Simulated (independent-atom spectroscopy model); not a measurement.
Angle-resolved photoemission from 0.36 nm Ir on Si

Calculated: angle-resolved photoelectron peak ratio of a uniform film on a substrate, with effective attenuation lengths from TPP-2M inelastic mean free paths (nominal band gaps) corrected for elastic scattering by the single-scattering albedo, Dirac-Hartree-Slater cross sections, magic-angle geometry in the dipole approximation. Angles are from the surface normal. Film Ir (22.32 g/cm³) on Si (2.33 g/cm³), photon energy 9251.7 eV, peaks Ir 3p3/2 (film) and Si 1s (substrate).

Attenuation lengths: 4.42 nm for the film peak in the film, 4.84 nm for the substrate peak in the film and 12.1 nm in the substrate.

The ratio is R = R∞·[1 − exp(−d/(L_f cos θ))]/exp(−d/(L_s cos θ)), with L_f and L_s the first two lengths and R∞ = 2.818 the ratio of the bulk signals, which holds the third.

```
emission angle (°)  film/substrate ratio
                 0                 0.238
                10                 0.241
                20                 0.253
                30                 0.276
                40                 0.313
                45                 0.341
                50                 0.377
                55                 0.425
```
